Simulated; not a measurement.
A plane-wave DFT run (scalar-relativistic PAW potentials unless the input names others): input and command.

```yaml
crystal:
  lattice:
    - [4.0366639624, 0.0, 0.0]
    - [0.0, 4.0366639624, 0.0]
    - [0.0, 0.0, 7.7102082978]
  atoms:
    - { symbol: Sn, position: [0.0, 0.5, 0.8110886591] }
    - { symbol: Sn, position: [0.5, 0.0, 0.1889113409] }
    - { symbol: Br, position: [0.5, 0.0, 0.6526746427] }
    - { symbol: Br, position: [0.0, 0.5, 0.3473253573] }
    - { symbol: F, position: [0.5, 0.5, 0.0] }
    - { symbol: F, position: [0.0, 0.0, 0.0] }
basis:
  ecutwfc: 420
kpoints:
  mp_grid: { grid: [8, 8, 4] }
hamiltonian:
  xc: pbesol
scf:
  occupations: { method: methfessel_paxton, width: 5.0 }
  max_iter: 80
output:
  forces: true
  eigenvalues: true
  stress: true
```

```bash
dft run input.yaml --threads 4 --pin off --max-ram 9216MiB --backend cpu --events-out ev --progress --plain --runs-dir out
```

Abridged log:
```
Basis set: ecut = 420 eV, 2473 PW (Γ), exchange–correlation on 54×54×108 points (8 copies of the dense FFT grid, shifted against one another)
Bands: 79, of which v1, the nominal top of the filled ones, is band 28 counted from 1 (27 counted from 0)
Symmetry: 16 space group operations
k-points: 45 of 256
SCF iter   1: F=—  HF=-18973.193940 eV  |F-HF|=—  |Δ(HF+E_count)|=         —  Δρ=1.71e-2  dr2=1.75e0  ethr=1.77e-3  ⟨swp⟩=9.5  Hψ=25233  notcnv=0
SCF iter   2: F=—  HF=-18973.033676 eV  |F-HF|=—  |Δ(HF+E_count)|=   1.60e-1  S|Δr|=    0.00e0  Δρ=1.16e-2  dr2=9.38e-1  ethr=1.77e-3  ⟨swp⟩=1.0  Hψ=4095  notcnv=0
SCF iter   3: F=—  HF=-18972.867772 eV  |F-HF|=—  |Δ(HF+E_count)|=   1.66e-1  S|Δr|=    0.00e0  Δρ=2.53e-3  dr2=4.71e-2  ethr=1.67e-3  ⟨swp⟩=1.0  Hψ=3555  notcnv=0
SCF iter   4: F=—  HF=-18972.859820 eV  |F-HF|=—  |Δ(HF+E_count)|=   7.95e-3  S|Δr|=    0.00e0  Δρ=1.04e-3  dr2=5.63e-3  ethr=8.41e-5  ⟨swp⟩=1.1  Hψ=4104  notcnv=0
SCF iter   5: F=—  HF=-18972.859153 eV  |F-HF|=—  |Δ(HF+E_count)|=   6.66e-4  S|Δr|=    0.00e0  Δρ=4.36e-4  dr2=6.81e-4  ethr=1.00e-5  ⟨swp⟩=1.4  Hψ=3600  notcnv=0
SCF iter   6: F=—  HF=-18972.859169 eV  |F-HF|=—  |Δ(HF+E_count)|=   1.52e-5  S|Δr|=    0.00e0  Δρ=1.48e-4  dr2=5.16e-5  ethr=1.22e-6  ⟨swp⟩=2.4  Hψ=5500  notcnv=0
SCF iter   7: F=—  HF=-18972.859147 eV  |F-HF|=—  |Δ(HF+E_count)|=   2.12e-5  S|Δr|=    0.00e0  Δρ=3.91e-5  dr2=3.39e-6  ethr=9.22e-8  ⟨swp⟩=3.0  Hψ=6373  notcnv=0
SCF iter   8: F=—  HF=-18972.859149 eV  |F-HF|=—  |Δ(HF+E_count)|=   1.11e-6  S|Δr|=    0.00e0  Δρ=1.13e-5  dr2=1.97e-7  ethr=6.05e-9  ⟨swp⟩=3.0  Hψ=6502  notcnv=0
SCF iter   9: F=-18972.859149 eV  HF=-18972.859149 eV  |F-HF|=2.95e-9  |Δ(HF+E_count)|=   5.75e-8  S|Δr|=    0.00e0  Δρ=3.77e-6  dr2=1.88e-8  ethr=1.79e-10  ⟨swp⟩=13.0  Hψ=17311  notcnv=0
SCF 1 converged in 9 iterations: F = -18972.859149 eV  dr2 = 1.88e-8
SCF converged after 9 iterations
Stability not checked: this state was not tested for a lower state beside it, because cold or Methfessel-Paxton smearing, or corrected tetrahedra, fill the levels in a way that the test cannot read (fill_not_monotonic; see scf.lower_state_search)
Free energy (F): -18972.859149 eV
Harris-Foulkes:  -18972.859149 eV  (|F-HF|=2.95e-9)
Internal energy: -18977.129960 eV  (E = F + TS)
E sigma→0 (E₀):  -18973.926851 eV
Entropy (-TS):   4.270811 eV (711.802 meV/atom)
Fermi energy:    7.678036 eV
Step filling:    the computed levels leave a gap of 1.9940 eV = 0.4 smearing widths at the electron count; against every level under it full and every level over it empty, smearing changes F+E_penalty+E_count by +4117.504 meV and its σ→0 estimate by +3049.801 meV
--- Forces (eV/Å), atoms counted from 1 ---
  atom   1  Sn     0.00000000     0.00000000     0.83408574
  atom   2  Sn     0.00000000     0.00000000    -0.83408574
  atom   3  Br     0.00000000     0.00000000    -0.22333433
  atom   4  Br     0.00000000     0.00000000     0.22333433
  atom   5  F      0.00000000     0.00000000     0.00000000
  atom   6  F      0.00000000     0.00000000     0.00000000
--- Stress (GPa, compression-positive) ---
       -1.283428       0.000000       0.000000
        0.000000      -1.283428       0.000000
        0.000000       0.000000      -2.464256
  P = ⅓ Tr σ = -1.6770 GPa (-16.770 kbar)
```

Q: Find the fault.

A: The fault is a smearing of electronvolts (scf.occupations: {"method": "gaussian", "width": 0.02} → {"method": "methfessel_paxton", "width": 5.0}, the first being the value of the sound run). Setting it back cures it. The run converged all the same, with an energy at zero smearing 473 meV/atom above the reference's, pressure -1.68 GPa, largest force 0.834 eV/Å, gap on the mesh 1.99 eV, so convergence alone doesn't show that an input is right. A reference run on usual settings, whose relaxation ended at this geometry, converged, and the end of its own relaxation has pressure 0.01 GPa, largest force 0.003 eV/Å, gap on the mesh 1.75 eV.

It took 15 s on 4 threads of Arm Neoverse N1, on a shared host, peak memory 0.68 GiB.